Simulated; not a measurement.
**Calculated with an electronic-structure code: K$_{3}$Pt, settings compared**

input.yaml:

```yaml
crystal:
  lattice:
    - [6.534696, 0.0, 0.0]
    - [0.0, 6.534696, 0.0]
    - [0.0, 0.0, 6.534696]
  atoms:
    - { symbol: K, position: [0.25, 0.0, 0.5] }
    - { symbol: K, position: [0.5, 0.75, 0.0] }
    - { symbol: K, position: [0.75, 0.0, 0.5] }
    - { symbol: K, position: [0.5, 0.25, 0.0] }
    - { symbol: K, position: [0.0, 0.5, 0.75] }
    - { symbol: K, position: [0.0, 0.5, 0.25] }
    - { symbol: Pt, position: [0.0, 0.0, 0.0] }
    - { symbol: Pt, position: [0.5, 0.5, 0.5] }
  symmetry: { tolerance: 0.0003 }
kpoints:
  mp_grid: { grid: [3, 3, 3], shift: [0, 0, 0] }
magnetization:
  spin_polarized: false
scf:
  occupations: { method: fermi_dirac }
hamiltonian:
  pseudopotentials: { kind: paw }
  xc: pbe
basis:
  ecutwfc: 420
output:
  forces: true
  stress: true
  eigenvalues: true
relax:
  max_steps: 40
  cell: {}
```

Run with:

```bash
dft run input.yaml --threads 1 --pin off --max-ram 2560MiB --backend cpu --events-out ev --progress --plain --runs-dir out
```

Origin of the cell: a known structure type with other elements, at an estimated volume, so it need not be a known compound.

The smearing width isn't typed, so it takes its default of 0.1 eV.

Output of this run (shortened):

```
Pseudopotentials: kind: paw
Pseudopotential: K, paw, valence charge 9, recommended cutoff 420 eV (normal), K.paw
Pseudopotential: Pt, paw, valence charge 18, recommended cutoff 420 eV (normal), Pt.paw
Functional definition: PBE
  exchange = pbe_x(kappa = kappa, mu = beta*pi^2/3)
  correlation = pbe_c(beta = beta)
Crystal: 8 atoms, lattice volume = 279.046 Å³
Basis set: ecut = 420 eV, 5449 PW (Γ), exchange–correlation on 90×90×90 points (8 copies of the dense FFT grid, shifted against one another)
Bands: 54, of which v1, the nominal top of the filled ones, is band 45 counted from 1 (44 counted from 0)
Symmetry: 48 space group operations
Space group: Pm-3n (ITA 223), of the structure as read, at distance tolerance 2.0e-3 Å
k-points: 4 of 27
[… 4 lines left out …]
Initial density: superposition of atomic densities (neutral atoms: chi_scale 0, normalization atom), corrected by the library's trained network
Functional: x = pbe(κ = 0.804, μ = 0.219515), c = pbe(β = 0.066725)
SCF iter   1: F=—  HF=-34271.547723 eV  Δρ=2.42e-3  dr2=3.32e-2
SCF iter   2: F=—  HF=-34271.547000 eV  Δρ=9.21e-4  dr2=4.03e-3
SCF iter   3: F=—  HF=-34271.547835 eV  Δρ=3.18e-4  dr2=3.29e-4
SCF iter   4: F=—  HF=-34271.548236 eV  Δρ=8.01e-5  dr2=3.14e-5
SCF iter   5: F=—  HF=-34271.548122 eV  Δρ=2.98e-5  dr2=6.11e-6
SCF iter   6: F=-34271.548121 eV  HF=-34271.548121 eV  Δρ=4.26e-6  dr2=6.68e-8
relax step   1: F+E_penalty+E_count = -34271.548121 eV  Δ(F+E_penalty+E_count) = +0.000e0 eV  max|allowed force component| = 3.628e-17 eV/Å  Δτ_max = 0.0000 Å  P = +0.056 GPa  Ω = 279.046 Å³ […]
relax step   2: F+E_penalty+E_count = -34271.548229 eV  Δ(F+E_penalty+E_count) = -1.077e-4 eV  max|allowed force component| = 2.009e-17 eV/Å  Δτ_max = 0.0000 Å  P = +0.034 GPa  Ω = 279.508 Å³ […]
relax step   3: F+E_penalty+E_count = -34271.548265 eV  Δ(F+E_penalty+E_count) = -3.638e-5 eV  max|allowed force component| = 2.537e-17 eV/Å  Δτ_max = 0.0000 Å  P = +0.034 GPa  Ω = 279.508 Å³  stress off target by 3.43e-2 GPa […]
SCF 3 converged in 8 iterations: F = -34271.548265 eV  dr2 = 1.99e-16
basis re-selected at this cell: Δ(F+E_penalty+E_count) = -3.638e-5 eV, ΔP = -0.000 GPa vs the last step (what re-selecting the basis moved, of the pressure what is left beyond the Pulay corre […]
SCF converged after 8 iterations
Free energy (F): -34271.548265 eV
Harris-Foulkes:  -34271.548265 eV  (|F-HF|=0.00e0)
Internal energy: -34271.389465 eV  (E = F + TS)
E sigma→0 (E₀):  -34271.468865 eV
Entropy (-TS):   -0.158800 eV (-19.850 meV/atom)
Fermi energy:    6.234738 eV
--- Per-component energies (eV) ---
  E_band       = -1404.502581
  E_kinetic    = 2803.037633
  E_local      = -9267.605054  (includes V_loc(G=0)·N_el)
  E_nonlocal   = 481.961588
  E_hartree    = 3462.359176
  E_xc         = -1331.185263
  E_vxc        = -1589.958116  (∫ρ·V_xc dr)
  E_paw        = -23602.164228  (= ΣΔE_a)
  E_vpaw       = -756.657351  (= ΣTr[D̂ρ^β])
  E_aug_tail   = 0.000369  (compensation charges beyond the density's cutoff)
  E_ewald      = -6817.793686
  E_smearing   = -0.158800  (= −TS)
  Σ components = -34271.548265   (vs F -34271.548265, Δ=0.00e0)
--- Forces (eV/Å), atoms counted from 1 ---
  atom   1  K     -0.000000     0.000000     0.000000
  atom   2  K     -0.000000     0.000000    -0.000000
  atom   3  K      0.000000    -0.000000    -0.000000
  atom   4  K      0.000000    -0.000000     0.000000
  atom   5  K      0.000000     0.000000     0.000000
  atom   6  K     -0.000000    -0.000000     0.000000
  atom   7  Pt     0.000000     0.000000     0.000000
  atom   8  Pt     0.000000     0.000000     0.000000
  max |Σ_I F_I| component: 1.85e-17 eV/Å
--- Stress (GPa, compression-positive) ---
        0.034294       0.000000       0.000000
        0.000000       0.034294      -0.000000
        0.000000      -0.000000       0.034294
  P = ⅓ Tr σ = 0.0343 GPa (0.343 kbar)
--- Relaxed structure (2 steps of the walk, 2 accepted, 1 SCFs on fresh bases) ---
  F+E_penalty+E_count = -34271.548265 eV   max|allowed force component| = 2.537e-17 eV/Å   (the final SCF, on the basis selected at the relaxed cell)
  cell:  # Å, volume = 279.5076 Å³
    - [6.538295, 0.0, 0.0]
    - [0.0, 6.538295, 0.0]
    - [0.0, 0.0, 6.538295]
  atoms:
    - { symbol: K, position: [0.25, 0.0, 0.5] }
    - { symbol: K, position: [0.5, 0.750000, 0.0] }
    - { symbol: K, position: [0.750000, 0.0, 0.5] }
    - { symbol: K, position: [0.5, 0.25, 0.0] }
    - { symbol: K, position: [0.0, 0.5, 0.750000] }
    - { symbol: K, position: [0.0, 0.5, 0.25] }
    - { symbol: Pt, position: [0.0, 0.0, 0.0] }
    - { symbol: Pt, position: [0.5, 0.5, 0.5] }
```

The same input was run again with these changes:

1. `basis.ecutwfc` 420 → "36.7 Ry"
2. `kpoints.mp_grid.shift` [0, 0, 0] → [0.5, 0.5, 0.5]
3. `scf.eigensolver.kind` default → davidson
4. `hamiltonian.xc` pbe → PBE-sol; `scf.max_iter` default → 75

| run | end | SCF iterations | volume (Å³/atom) | max force component (eV/Å) | moment (μB) | ΔE(σ→0) (meV/atom) |
| --- | --- | --- | --- | --- | --- | --- |
| base | converged | 20 | 34.94 | 0.000 | – | 0 |
| 1 | converged | 20 | 34.94 | 0.000 | – | -0.44 |
| 2 | converged | 12 | 34.88 | 0.000 | – | -9.85 |
| 3 | converged | 22 | 34.94 | 0.000 | – | 0.00 |
| 4 | input refused | 0 | – | – | – | – |

Energies are compared only where functional, datasets, charge and starting cell are the same.

Caveats of the base run: no moments, though an odd count or open d shells may carry them; no spin-orbit coupling, though heavy elements are present; the k mesh is coarse if the cell is a metal; the relaxation held the start's symmetry, so the end may be a saddle point.

The base run took 12 s of wall time on 1 CPU thread(s) of a shared host, from the program's own first density.
